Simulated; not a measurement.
Problem. BeTe (rock salt, Fm-3m) is relaxed with the unnamed program at the PBEsol level (PAW). What lattice parameters of the conventional cell result?

Solution. a = 5.302 Å.

Problem. Is it a metal or does it have a gap at this level?

Solution. No gap at this level.

The start of the workflow was typed in or built on a structure type; neither database checked (COD, Materials Project) lists it. COD files the formula under space group No. 216, so this cell is another polymorph or a model. Its standing as an ambient phase is unchecked. The cell was relaxed with PBEsol under the symmetry of its start. At this level the phase is dynamically unstable (imaginary phonons). Scalar-relativistic: spin–orbit coupling is off unless named, which matters more the heavier the elements.

Potentials: the earlier of the program's two PAW sets. The files were generated under PBE; for other functionals the program regenerates the frozen cores, and for LDA and PBEsol the local potential too.
